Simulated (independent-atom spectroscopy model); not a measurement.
## X-ray reflectivity of Sn / Si

Model calculation of the specular X-ray reflectivity by Parratt recursion with Névot-Croce roughness and Henke factors; no beam divergence or background; θ is the grazing angle of incidence, not 2θ. Photon energy 6930.3 eV; layers from the top.

| layer | density (g/cm³) | thickness (nm) | roughness of its top (nm) |
| --- | --- | --- | --- |
| Sn | 6.96 | 4.2 | 0.83 |
| Si | 2.33 | substrate | 0.6 |

```csv
θ (°),log₁₀ R
0.1,-0.04
0.15,-0.06
0.2,-0.09
0.25,-0.15
0.3,-0.48
0.35,-0.66
0.4,-0.82
0.45,-0.97
0.5,-1.12
0.55,-1.27
0.6,-1.42
0.65,-1.57
0.7,-1.72
0.75,-1.89
0.8,-2.06
0.85,-2.24
0.9,-2.43
0.95,-2.64
1,-2.87
1.05,-3.13
1.1,-3.42
1.15,-3.76
1.2,-4.20
1.25,-4.84
1.3,-5.71
1.35,-5.14
1.4,-4.71
1.45,-4.49
1.5,-4.38
1.55,-4.32
1.6,-4.30
1.65,-4.31
1.7,-4.35
1.75,-4.41
1.8,-4.48
1.85,-4.57
1.9,-4.67
1.95,-4.79
2,-4.92
2.05,-5.07
2.1,-5.23
2.15,-5.41
2.2,-5.60
2.25,-5.81
2.3,-6.02
2.35,-6.23
2.4,-6.42
2.45,-6.55
2.5,-6.63
2.55,-6.66
```

The reflectivity stays below one half from 0.3° on. Away from its ends the grid shows 1 minimum deeper than 0.02 in log₁₀ R, and log₁₀ R is -6.7 at 2.55°.
